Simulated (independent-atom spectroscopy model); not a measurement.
Simulated ion backscattering from a thin film (Rutherford cross sections with L'Ecuyer screening, mean atomic weights, no energy loss or resonances); ideal resolution, and atoms about as light as the ion give no peak. Conditions: 2 MeV ⁴He ions, scattering angle 150°.

Task: Which composition gives this spectrum?

| energy (keV) | relative intensity |
| --- | --- |
| 770 | 13.1 |
| 1037 | 19.7 |
| 1711 | 100.0 |

In this model the signal per atom, relative to the largest, is 0.0327 for the peak at 770, 0.0656 for the peak at 1037, 1.00 for the peak at 1711.

A. Na₂Mo₃O₄
B. Na₂MoO₄
C. NaMoO₂
D. Na₃MoO₄

Result: D. Assignments: 770 O, 1037 Na, 1711 Mo. Intensity over signal per atom gives O 13.1/0.0327 ≈ 400, Na 19.7/0.0656 ≈ 300, Mo 100.0/1.00 ≈ 100, in the ratio 4 : 3 : 1.
